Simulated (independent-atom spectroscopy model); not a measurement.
Ti₃Pd₅: electron backscattering and penetration

Material: Ti₃Pd₅, density 9.215 g/cm³ (from a cell in the Crystallography Open Database). Simulated by single-scattering Monte Carlo in a thick homogeneous target (6000 tracks per energy, so values carry statistical noise): Dirac partial-wave elastic cross sections of free atoms and continuous slowing down by the Joy-Luo formula, without straggling or secondary electrons. Tracks are followed down to 3 % of the beam energy or 100 eV, whichever is larger.

Beam tilt 60° from the normal.

| beam (keV) | backscatter coefficient | mean exit energy / beam energy | depth holding 99 % of tracks (nm) | median deposition depth (nm) | radius holding 90 % of exits (nm) |
| --- | --- | --- | --- | --- | --- |
| 2 | 0.52 | 0.74 | 27 | 6.0 | 16 |
| 3 | 0.52 | 0.76 | 48 | 11 | 29 |
| 25 | 0.56 | 0.80 | 1300 | 350 | 790 |

Run: 0.83 s of CPU time on 1 thread of Intel(R) Xeon(R) Processor @ 2.60GHz (shared host), peak memory 0.87 GiB.
